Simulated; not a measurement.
Input file for the unnamed code:

Unnamed-code input:
```yaml
crystal:
  lattice:
    - [4.8674627922, 0.0, 0.0]
    - [0.0, 4.8674627922, 0.0]
    - [0.0, 0.0, 4.8674627922]
  atoms:
    - { symbol: Al, position: [0.8442058509, 0.8442058509, 0.8442058509] }
    - { symbol: Al, position: [0.6557941491, 0.1557941491, 0.3442058509] }
    - { symbol: Al, position: [0.3442058509, 0.6557941491, 0.1557941491] }
    - { symbol: Al, position: [0.1557941491, 0.3442058509, 0.6557941491] }
    - { symbol: Pt, position: [0.1543425577, 0.1543425577, 0.1543425577] }
    - { symbol: Pt, position: [0.3456574423, 0.8456574423, 0.6543425577] }
    - { symbol: Pt, position: [0.6543425577, 0.3456574423, 0.8456574423] }
    - { symbol: Pt, position: [0.8456574423, 0.6543425577, 0.3456574423] }
kpoints:
  mp_grid: { grid: [9, 9, 9] }
basis: { xc_grid: 2 }
hamiltonian:
  xc: pbesol
  pseudopotentials: { paw: { folder: ./paw }, kind: paw }
scf:
  occupations: { method: gaussian, width: 0.1 }
relax:
  f_tol: 0.002
  max_steps: 60
  cell: { stress_tol: 0.015 }
output: { eigenvalues: true }
```

Output (shortened):

```
Relaxation: its limit of steps is 60 (relax.max_steps)
Pseudopotentials: kind: paw
Pseudopotential: Al, paw, valence charge 3
Pseudopotential: Pt, paw, valence charge 18
Functional definition: PBEsol
Crystal: 8 atoms, lattice volume = 115.321 Å³
Basis set: ecut = 420 eV, 2301 PW (Γ), exchange–correlation on 72×72×72 points (8 copies of the dense FFT grid, shifted against one another)
Bands: 51, of which v1, the nominal top of the filled ones, is band 42 counted from 1 (41 counted from 0)
Symmetry: 12 space group operations
Space group: P213 (ITA 198), of the structure as read, at distance tolerance 4.9e-5 Å
k-points: 45 of 729 (time reversal used)
PAW frozen core: Al, regenerated for the run's functional, and the local potential with it
PAW frozen core: Pt, regenerated for the run's functional, and the local potential with it
Initial density: superposition of atomic densities (chi_scale 0.1, normalization cell, long waves kept (reshape's long-wave potential 0.00 eV rms))
Initial wavefunctions: pseudopotential atomic-orbital guess
Eigensolver: davidson
Functional: x = pbesol(κ = 0.804, μ = 0.12345679012345678), c = pbesol(β = 0.046)
all-band conjugate gradients solve this SCF's bands
SCF 1 converged in 7 iterations: F = -51648.130611 eV  dr2 = 5.59e-8
relax step   1: F+E_penalty+E_count = -51648.13061125 eV  Δ(F+E_penalty+E_count) = +0.000e0 eV  max|allowed force component| = 9.350e-3 eV/Å  Δτ_max = 0.0000 Å  P = +0.065 GPa  Ω = 115.321 Å³  (7 SCF iters, dr2 threshold 1.00e-7 eV, accepted)
density extrapolation: transplant  |δρ|_rms = 4.911e-2 e/Å³  SAD shift = 3.574e-3 e/Å³
Crystal: 8 atoms, lattice volume = 115.377 Å³
Initial density: handed on by an earlier stage of this run
Initial wavefunctions: those handed on with the density
SCF 2 converged in 6 iterations: F = -51648.130661 eV  dr2 = 1.02e-12
relax step   2: F+E_penalty+E_count = -51648.13066136 eV  Δ(F+E_penalty+E_count) = -5.011e-5 eV  max|allowed force component| = 4.104e-3 eV/Å  Δτ_max = 0.0013 Å  P = -0.033 GPa  Ω = 115.377 Å³  energy of the carried Pulay correction = -1.612e-5 eV  (6 SCF …
density extrapolation: transplant  |δρ|_rms = 4.908e-2 e/Å³  SAD shift = 3.040e-3 e/Å³
Crystal: 8 atoms, lattice volume = 115.352 Å³
SCF 3 converged in 6 iterations: F = -51648.130685 eV  dr2 = 2.78e-12
relax step   3: F+E_penalty+E_count = -51648.13068485 eV  Δ(F+E_penalty+E_count) = -2.349e-5 eV  max|allowed force component| = 4.510e-4 eV/Å  Δτ_max = 0.0011 Å  P = +0.012 GPa  Ω = 115.352 Å³  energy of the carried Pulay correction = -8.966e-6 eV  (6 SCF …
Crystal: 8 atoms, lattice volume = 115.352 Å³
Initial wavefunctions: pseudopotential atomic-orbital guess (no wavefunctions were taken with the density)
SCF 4 converged in 11 iterations: F = -51648.130685 eV  dr2 = 5.75e-16
relax step   4: F+E_penalty+E_count = -51648.13068485 eV  Δ(F+E_penalty+E_count) = +7.276e-12 eV  max|allowed force component| = 4.512e-4 eV/Å  Δτ_max = 0.0000 Å  P = +0.012 GPa  Ω = 115.352 Å³  stress off target by 1.20e-2 GPa  SCF on the basis re-selected …
SCF converged after 11 iterations
Stability not checked: this state was not tested for a lower state beside it, because too few of the mixer's solves of this state at the end of the SCF gave a …
Free energy (F): -51648.130685 eV
Harris-Foulkes:  -51648.130685 eV  (|F-HF|=7.28e-12)
Internal energy: -51648.125637 eV  (E = F + TS)
E sigma→0 (E₀):  -51648.128161 eV
Entropy (-TS):   -0.005048 eV (-0.631 meV/atom)
Fermi energy:    16.782570 eV
--- Per-component energies (eV) ---
  E_band       = -872.325819
  E_kinetic    = 2493.499932
  E_local      = -8509.325596  (includes V_loc(G=0)·N_el)
  E_nonlocal   = 865.255699
  E_hartree    = 3393.735417
  E_xc         = -1082.675014
  E_vxc        = -1212.910909  (∫ρ·V_xc dr)
  E_paw        = -39211.457972  (= ΣΔE_a)
  E_vpaw       = -1296.320303  (= ΣTr[D̂ρ^β])
  E_aug_tail   = 0.004523  (compensation charges beyond the density's cutoff)
  E_ewald      = -9598.387307
  E_core_change = 1.224681  (= ΣΔE_core)
  E_smearing   = -0.005048  (= −TS)
  E_closure    =  0.000000  (closes the sum)
  Σ components = -51648.130685   (vs F -51648.130685, Δ=0.00e0)
--- Forces (eV/Å), atoms counted from 1 ---
  atom   1  Al    -0.00039912    -0.00039912    -0.00039912
  atom   2  Al     0.00039912     0.00039912    -0.00039912
  atom   3  Al    -0.00039912     0.00039912     0.00039912
  atom   4  Al     0.00039912    -0.00039912     0.00039912
  atom   5  Pt     0.00045123     0.00045123     0.00045123
  atom   6  Pt    -0.00045123    -0.00045123     0.00045123
  atom   7  Pt     0.00045123    -0.00045123    -0.00045123
  atom   8  Pt    -0.00045123     0.00045123    -0.00045123
  max |Σ_I F_I| component: 7.16e-17 eV/Å
--- Stress (GPa, compression-positive) ---
        0.012012       0.000000       0.000000
        0.000000       0.012012       0.000000
        0.000000       0.000000       0.012012
  P = ⅓ Tr σ = 0.0120 GPa (0.120 kbar)
  The stress holds the Pulay correction. Without it, at fixed plane waves, as pw.x and ABINIT print it: P = -0.0344 GPa
  The stress includes an estimate of the error left by incomplete SCF convergence (largest component 0.0000 GPa).
--- Band table (eV; the first three rows and the last of 45) ---
  k-point 0: bands = ["-82.0040", "-81.9975", "-81.9975", "-81.9975", "-36.2002", "-36.2002", "-36.2002", "-36.1481", "-36.1481", "-36.1481", "-36.1402", "-36.0965", "-36.0965", "-36.0713", "-36.0713", "-36.0713", "5.5048", "9.8345", "9.8345", "9.8345", …
  k-point 1: bands = ["-82.0038", "-81.9982", "-81.9975", "-81.9970", "-36.2048", "-36.2008", "-36.1939", "-36.1562", "-36.1501", "-36.1413", "-36.1381", "-36.0959", "-36.0947", "-36.0728", "-36.0725", "-36.0707", "5.5964", "9.5783", "9.8556", "9.9471", …
  k-point 2: bands = ["-82.0034", "-81.9990", "-81.9973", "-81.9968", "-36.2078", "-36.2026", "-36.1866", "-36.1616", "-36.1550", "-36.1447", "-36.1270", "-36.0945", "-36.0903", "-36.0760", "-36.0750", "-36.0711", "5.8679", "9.0790", "9.9041", "10.0098", …
  k-point 44: bands = ["-81.9997", "-81.9996", "-81.9987", "-81.9986", "-36.1989", "-36.1981", "-36.1927", "-36.1916", "-36.1372", "-36.1353", "-36.1256", "-36.1236", "-36.0755", "-36.0745", "-36.0708", "-36.0700", "9.0572", "9.3408", "9.3756", "9.4030", …
  band table: 51 of 51 bands, residual norms ≤ 1.0e-3 eV
--- Relaxed structure (3 steps of the walk, 3 accepted, 1 SCFs on fresh bases) ---
  F+E_penalty+E_count = -51648.13068485 eV   max|allowed force component| = 4.512e-4 eV/Å   (the final SCF, on the basis selected at the relaxed cell)
to start a new deck from the relaxed geometry:
  cell:  # Å, volume = 115.3519 Å³
    - [4.867899607303416, 0.0, 0.0]
    - [0.0, 4.867899607303416, 0.0]
    - [0.0, 0.0, 4.867899607303416]
  atoms:
    - { symbol: Al, position: [0.8441940149765977, 0.8441940149765977, 0.8441940149765977] }
    - { symbol: Al, position: [0.6558059850234024, 0.15580598502340237, 0.34419401497659763] }
    - { symbol: Al, position: [0.34419401497659763, 0.6558059850234024, 0.15580598502340237] }
    - { symbol: Al, position: [0.15580598502340237, 0.34419401497659763, 0.6558059850234024] }
    - { symbol: Pt, position: [0.15405576906724638, 0.15405576906724638, 0.15405576906724638] }
    - { symbol: Pt, position: [0.34594423093275367, 0.8459442309327536, 0.6540557690672465] }
    - { symbol: Pt, position: [0.6540557690672465, 0.34594423093275367, 0.8459442309327536] }
    - { symbol: Pt, position: [0.8459442309327536, 0.6540557690672465, 0.34594423093275367] }
```

Cost: roughly 80 core-seconds on shared cores.

Space group P2_13. The workflow started from a Materials Project entry (that database holds measured and hypothetical structures alike); the Crystallography Open Database copy checked does not list it. This is the ordered, chiral FeSi (B20) type, in which AlPt is known. With Al and Pt taken as one species the cell would nearly have the higher symmetry Pa-3; the order of the two elements removes the inversion centre. Whether it is the stable phase at ambient conditions was not checked. The PBEsol relaxation kept the symmetry of its start; whether a distortion lowers the energy is not shown. The run is not spin-polarised. Scalar-relativistic: spin–orbit coupling is off unless named, which matters more the heavier the elements.

Potentials: the earlier of the program's two PAW sets. The files were generated under PBE; for other functionals the program regenerates the frozen cores, and for LDA and PBEsol the local potential too.

The unnamed code is a plane-wave DFT program.
